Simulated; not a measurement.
Sn$_{2}$Pt:
```
Sn2Pt
1.0
    0.00000     4.10053     4.10053
    4.10053     0.00000     4.10053
    4.10053     4.10053     0.00000
Sn Pt
4 2
Direct
  0.62500   0.62500   0.62500
  0.12500   0.62500   0.62500
  0.62500   0.12500   0.62500
  0.62500   0.62500   0.12500
  0.25000   0.25000   0.25000
  0.00000   0.00000   0.00000
```

Relaxed with PBEsol. Special points in fractions of this cell's reciprocal vectors: Γ (0.000, 0.000, 0.000); X (0.500, 0.000, 0.500); U (0.625, 0.250, 0.625); K (0.375, 0.375, 0.750); L (0.500, 0.500, 0.500); W (0.500, 0.250, 0.750).

Q: List the band energies nearest the Fermi level at these points for the unnamed program at the PBEsol level (PAW).

A: In eV from the Fermi level; about four levels below and three above (degenerate sets whole), none deeper than 8.9 eV; points with the same levels are listed once.

```
k                          below                above
-  -----------------------------  -------------------
Γ  -1.37 -1.37 -0.30 -0.30 -0.30       1.26 1.38 1.38
X        -1.64 -1.64 -1.21 -1.21  0.97 0.97 1.41 1.41
U        -1.47 -1.09 -1.07 -0.86       0.24 0.26 0.93
L  -1.31 -1.31 -1.09 -1.09 -0.15  0.03 1.20 1.83 1.83
W        -0.96 -0.96 -0.90 -0.90  1.50 1.50 2.14 2.14
```

Space group Fd-3m (cubic Laves (MgCu2 type)). The cell is a constructed one: a structure type filled with these elements; neither database checked (COD, Materials Project) lists it. COD files the formula under space group No. 225, so this cell is another polymorph or a model. Its standing as an ambient phase is unchecked. The PBEsol relaxation kept the symmetry of its start; whether a distortion lowers the energy is not shown. No spin polarisation was allowed. Spin–orbit coupling is left out wherever it is not named.

Potentials: the earlier of the program's two PAW sets. The files were generated under PBE; for other functionals the program regenerates the frozen cores, and for LDA and PBEsol the local potential too.
